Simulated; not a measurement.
# How far is this Ti₂B from the hull?

Method: DFT PBE, scalar-relativistic, plane waves, PAW. All cells share a 420 eV cutoff and Γ-centred k meshes spaced at most about 0.3 Å⁻¹ (about 0.25 or finer for metals, 2π included). No spin polarisation.

Energies over the elements count from the elements' standard structures at the same level, with no fitted energy shifts.

These are static total energies at zero pressure.

The competitors are the elements and 4 reference phases of this chemical system (from databases or known types: Ti3B, Ti3B4, TiB, TiB2), relaxed at the same level; other known phases may be missing.

The candidate was reached from: Al2Pd type (Fm-3m).

Space group Fm-3m (No. 225). a = 5.456 Å, b = 5.456 Å, c = 5.456 Å, α = 90.00°, β = 90.00°, γ = 90.00°
```csv
atom,site,symmetry,x,y,z
Ti,8c,-43m,0.2500,0.7500,0.7500
B,4a,m-3m,0.0000,0.0000,0.0000
```

Question: Is it stable, and against what?

Answer: Not stable. Its formation energy is -0.318 eV/atom. The lowest competing mixture at this composition is this:

```json
{"phase": "Ti", "space group": "-", "source": "element", "share of atoms": "0.3333", "ΔE_f (eV/atom)": "-0.0055"}
{"phase": "TiB", "space group": "Pnma (No. 62)", "source": "Materials Project", "share of atoms": "0.6667", "ΔE_f (eV/atom)": "-0.842"}
```

The lowest database cell of Ti (-0.0055) lies slightly below the reference, hence the non-zero entry.

The mixture lies at -0.563 eV/atom, and the candidate lies 0.24 eV/atom above it (0.25 eV/atom from unrounded values). The candidate matches no cell in the subsets of the Crystallography Open Database and the Materials Project at hand. The margin is far too high for a likely synthesis. It has the anti-fluorite type.
